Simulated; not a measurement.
An unnamed-code run. Input:

Unnamed-code input:
```yaml
crystal:
  lattice:
    - [-2.1642257421, 2.1642257421, 2.1535263062]
    - [2.1642257421, -2.1642257421, 2.1535263062]
    - [2.1642257421, 2.1642257421, -2.1535263062]
  atoms:
    - { symbol: Ca, position: [0.5, 0.5, 0.0] }
kpoints:
  mp_grid: { grid: [13, 13, 13] }
basis: { xc_grid: 2 }
hamiltonian:
  xc: pbesol
  pseudopotentials: { kind: paw }
scf:
  occupations: { method: gaussian, width: 0.1 }
relax:
  f_tol: 0.01
  max_steps: 60
  cell: { stress_tol: 0.004 }
output: { eigenvalues: true }
```

Output (shortened):

```
Relaxation: its limit of steps is 60 (relax.max_steps)
Pseudopotentials: kind: paw
Pseudopotential: Ca, paw, valence charge 10
Functional definition: PBEsol
Crystal: 1 atoms, lattice volume = 40.347 Å³
Basis set: ecut = 420 eV, 783 PW (Γ), exchange–correlation on 54×54×54 points (8 copies of the dense FFT grid, shifted against one another)
Bands: 9, of which v1, the nominal top of the filled ones, is band 5 counted from 1 (4 counted from 0)
Symmetry: 16 space group operations
Space group: I4/mmm (ITA 139), of the structure as read, at distance tolerance 3.4e-5 Å
k-points: 196 of 2197
PAW frozen core: Ca, regenerated for the run's functional, and the local potential with it
Initial wavefunctions: pseudopotential atomic-orbital guess
Eigensolver: davidson
Functional: x = pbesol(κ = 0.804, μ = 0.12345679012345678), c = pbesol(β = 0.046)
all-band conjugate gradients solve this SCF's bands
the search or the solves at the SCF's close seem to have found levels that the self-consistency loop had missed (the run counts 1) …
SCF 1 converged in 6 iterations: F = -1793.720469 eV  dr2 = 1.02e-9
relax step   1: F+E_penalty+E_count = -1793.72046913 eV  Δ(F+E_penalty+E_count) = +0.000e0 eV  max|allowed force component| = 0.000e0 eV/Å  Δτ_max = 0.0000 Å  P = +0.007 GPa  Ω = 40.347 Å³  (6 SCF iters, dr2 threshold 1.00e-7 eV, accepted)
density extrapolation: transplant  |δρ|_rms = 6.584e-3 e/Å³  SAD shift = 1.460e-4 e/Å³
Crystal: 1 atoms, lattice volume = 40.354 Å³
Initial density: handed on by an earlier stage of this run
Initial wavefunctions: those handed on with the density
SCF 2 converged in 3 iterations: F = -1793.720470 eV  dr2 = 1.39e-10
relax step   2: F+E_penalty+E_count = -1793.72047029 eV  Δ(F+E_penalty+E_count) = -1.159e-6 eV  max|allowed force component| = 0.000e0 eV/Å  Δτ_max = 0.0000 Å  P = +0.004 GPa  Ω = 40.354 Å³  energy of the carried Pulay correction = -3.634e-8 eV  (3 SCF iters, …
density extrapolation: transplant  |δρ|_rms = 6.584e-3 e/Å³  SAD shift = 6.699e-3 e/Å³
Crystal: 1 atoms, lattice volume = 40.573 Å³
SCF 3 converged in 6 iterations: F = -1793.720525 eV  dr2 = 1.14e-11
relax step   3: F+E_penalty+E_count = -1793.72052508 eV  Δ(F+E_penalty+E_count) = -5.479e-5 eV  max|allowed force component| = 0.000e0 eV/Å  Δτ_max = 0.0000 Å  P = -0.083 GPa  Ω = 40.573 Å³  energy of the carried Pulay correction = -1.228e-6 eV  (6 SCF iters, …
density extrapolation: transplant  |δρ|_rms = 6.568e-3 e/Å³  SAD shift = 4.039e-2 e/Å³
Crystal: 1 atoms, lattice volume = 41.601 Å³
Basis set: ecut = 420 eV, 847 PW (Γ), exchange–correlation on 54×54×54 points (8 copies of the dense FFT grid, shifted against one another)
SCF 4 converged in 5 iterations: F = -1793.718597 eV  dr2 = 9.37e-9
relax step   4: F+E_penalty+E_count = -1793.71859719 eV  Δ(F+E_penalty+E_count) = +1.928e-3 eV  max|allowed force component| = 0.000e0 eV/Å  Δτ_max = 0.0000 Å  P = -0.481 GPa  Ω = 41.601 Å³  energy of the carried Pulay correction = -6.784e-6 eV  (5 SCF iters, …
density extrapolation: transplant  |δρ|_rms = 6.574e-3 e/Å³  SAD shift = 3.295e-2 e/Å³
Crystal: 1 atoms, lattice volume = 40.365 Å³
Basis set: ecut = 420 eV, 775 PW (Γ), exchange–correlation on 54×54×54 points (8 copies of the dense FFT grid, shifted against one another)
the search or the solves at the SCF's close seem to have found levels that the self-consistency loop had missed (the run counts 1) …
SCF 5 converged in 9 iterations: F = -1793.720885 eV  dr2 = 1.16e-14
relax step   5: F+E_penalty+E_count = -1793.72088501 eV  Δ(F+E_penalty+E_count) = -3.599e-4 eV  max|allowed force component| = 0.000e0 eV/Å  Δτ_max = 0.0000 Å  P = +0.003 GPa  Ω = 40.365 Å³  energy of the carried Pulay correction = -1.577e-7 eV  (9 SCF iters, accepted)
density extrapolation: transplant  |δρ|_rms = 6.603e-3 e/Å³  SAD shift = 1.609e-2 e/Å³
Crystal: 1 atoms, lattice volume = 40.236 Å³
Basis set: ecut = 420 eV, 815 PW (Γ), exchange–correlation on 54×54×54 points (8 copies of the dense FFT grid, shifted against one another)
the search or the solves at the SCF's close seem to have found levels that the self-consistency loop had missed (the run counts 1) …
SCF 6 converged in 5 iterations: F = -1793.721143 eV  dr2 = 1.38e-9
relax step   6: F+E_penalty+E_count = -1793.72114267 eV  Δ(F+E_penalty+E_count) = -2.577e-4 eV  max|allowed force component| = 0.000e0 eV/Å  Δτ_max = 0.0000 Å  P = +0.071 GPa  Ω = 40.236 Å³  energy of the carried Pulay correction = +4.690e-7 eV  (5 SCF iters, …
density extrapolation: transplant  |δρ|_rms = 6.654e-3 e/Å³  SAD shift = 1.745e-2 e/Å³
Crystal: 1 atoms, lattice volume = 41.583 Å³
Basis set: ecut = 420 eV, 831 PW (Γ), exchange–correlation on 54×54×54 points (8 copies of the dense FFT grid, shifted against one another)
SCF 7 converged in 5 iterations: F = -1793.719228 eV  dr2 = 1.63e-9
relax step   7: F+E_penalty+E_count = -1793.71922785 eV  Δ(F+E_penalty+E_count) = +1.915e-3 eV  max|allowed force component| = 0.000e0 eV/Å  Δτ_max = 0.0000 Å  P = -0.479 GPa  Ω = 41.583 Å³  energy of the carried Pulay correction = -6.656e-6 eV  (5 SCF iters, …
density extrapolation: transplant  |δρ|_rms = 6.558e-3 e/Å³  SAD shift = 1.626e-2 e/Å³
Crystal: 1 atoms, lattice volume = 40.387 Å³
SCF 8 converged in 8 iterations: F = -1793.721191 eV  dr2 = 4.45e-14
relax step   8: F+E_penalty+E_count = -1793.72119056 eV  Δ(F+E_penalty+E_count) = -4.790e-5 eV  max|allowed force component| = 0.000e0 eV/Å  Δτ_max = 0.0000 Å  P = +0.003 GPa  Ω = 40.387 Å³  energy of the carried Pulay correction = -3.344e-7 eV  (8 SCF iters, accepted)
density extrapolation: transplant  |δρ|_rms = 6.637e-3 e/Å³  SAD shift = 5.348e-4 e/Å³
Crystal: 1 atoms, lattice volume = 40.394 Å³
SCF 9 converged in 4 iterations: F = -1793.721192 eV  dr2 = 1.42e-11
relax step   9: F+E_penalty+E_count = -1793.72119219 eV  Δ(F+E_penalty+E_count) = -1.632e-6 eV  max|allowed force component| = 0.000e0 eV/Å  Δτ_max = 0.0000 Å  P =  0.000 GPa  Ω = 40.394 Å³  energy of the carried Pulay correction = -3.699e-7 eV  (4 SCF iters, …
density extrapolation: transplant  |δρ|_rms = 6.635e-3 e/Å³  SAD shift = 3.639e-4 e/Å³
Crystal: 1 atoms, lattice volume = 40.391 Å³
SCF 10 converged in 6 iterations: F = -1793.721193 eV  dr2 = 1.30e-14
relax step  10: F+E_penalty+E_count = -1793.72119251 eV  Δ(F+E_penalty+E_count) = -3.193e-7 eV  max|allowed force component| = 0.000e0 eV/Å  Δτ_max = 0.0000 Å  P = +0.001 GPa  Ω = 40.391 Å³  energy of the carried Pulay correction = -3.528e-7 eV  (6 SCF iters, accepted)
Crystal: 1 atoms, lattice volume = 40.391 Å³
Initial wavefunctions: pseudopotential atomic-orbital guess (no wavefunctions were taken with the density)
SCF 11 converged in 4 iterations: F = -1793.721196 eV  dr2 = 7.50e-14
relax step  11: F+E_penalty+E_count = -1793.72119599 eV  Δ(F+E_penalty+E_count) = -3.472e-6 eV  max|allowed force component| = 0.000e0 eV/Å  Δτ_max = 0.0000 Å  P = +0.001 GPa  Ω = 40.391 Å³  stress off target by 1.23e-3 GPa  SCF on the basis re-selected at …
SCF converged after 4 iterations
Stability not checked: this state was not tested for a lower state beside it, because too few of the mixer's solves of this state at the end of the SCF gave a …
Free energy (F): -1793.721196 eV
Harris-Foulkes:  -1793.721196 eV  (|F-HF|=2.27e-13)
Internal energy: -1793.714339 eV  (E = F + TS)
E sigma→0 (E₀):  -1793.717768 eV
Entropy (-TS):   -0.006857 eV (-6.857 meV/atom)
Fermi energy:    5.242982 eV
--- Per-component energies (eV) ---
  E_band       = -171.110968
  E_kinetic    = 275.619861
  E_local      = -835.833072  (includes V_loc(G=0)·N_el)
  E_nonlocal   = 64.740167
  E_hartree    = 278.746669
  E_xc         = -134.334685
  E_vxc        = -168.315843  (∫ρ·V_xc dr)
  E_paw        = -836.728244  (= ΣΔE_a)
  E_vpaw       = -64.815408  (= ΣTr[D̂ρ^β])
  E_aug_tail   = -0.000006  (compensation charges beyond the density's cutoff)
  E_ewald      = -606.043824
  E_core_change = 0.118794  (= ΣΔE_core)
  E_smearing   = -0.006857  (= −TS)
  E_closure    =  0.000000  (closes the sum)
  Σ components = -1793.721196   (vs F -1793.721196, Δ=0.00e0)
--- Forces (eV/Å), atoms counted from 1 ---
  atom   1  Ca     0.00000000     0.00000000     0.00000000
  max |Σ_I F_I| component: 0.0 eV/Å
--- Stress (GPa, compression-positive) ---
        0.001234       0.000000       0.000000
        0.000000       0.001234       0.000000
        0.000000       0.000000       0.000562
  P = ⅓ Tr σ = 0.0010 GPa (0.010 kbar)
  The stress holds the Pulay correction. Without it, at fixed plane waves, as pw.x and ABINIT print it: P = 0.0002 GPa
  The stress includes an estimate of the error left by incomplete SCF convergence (largest component  0.0000 GPa; it does not cover the PAW one-centre terms).
--- Band table (eV; the first three rows and the last of 196) ---
  k-point 0: bands = ["-36.5608", "-17.5569", "-17.5418", "-17.5418", "1.0775", "7.3540", "7.7073", "7.7073", "8.4421"]
  k-point 1: bands = ["-36.5597", "-17.5597", "-17.5516", "-17.5415", "1.1834", "7.3210", "7.6500", "7.7895", "8.3597"]
  k-point 2: bands = ["-36.5569", "-17.5786", "-17.5675", "-17.5407", "1.4945", "7.1557", "7.4982", "8.0298", "8.2316"]
  k-point 195: bands = ["-36.5289", "-17.6673", "-17.6661", "-17.6585", "5.1459", "5.3124", "8.6859", "8.7885", "9.2420"]
  band table: 9 of 9 bands, residual norms ≤ 1.0e-3 eV
--- Relaxed structure (10 steps of the walk, 8 accepted, 1 SCFs on fresh bases) ---
  F+E_penalty+E_count = -1793.72119599 eV   max|allowed force component| = 0.000e0 eV/Å   (the final SCF, on the basis selected at the relaxed cell)
to start a new deck from the relaxed geometry:
  cell:  # Å, volume = 40.3910 Å³
    - [-2.213222912500911, 2.213222912500911, 2.06145699167856]
    - [2.213222912500911, -2.213222912500911, 2.06145699167856]
    - [2.213222912500911, 2.213222912500911, -2.06145699167856]
  atoms:
    - { symbol: Ca, position: [0.49999999999999994, 0.49999999999999994, 0.0] }
```

Cost: around 60 core-seconds (rough) on shared cores.

The workflow started from a Materials Project entry (that database holds measured and hypothetical structures alike); the Crystallography Open Database copy checked does not list it. It is not the phase usual at ambient conditions (space group No. 225). The PBEsol relaxation kept the symmetry of its start; its stability against distortions is not shown here.

Potentials: the later of the program's two PAW sets.

The unnamed code is a plane-wave DFT program.
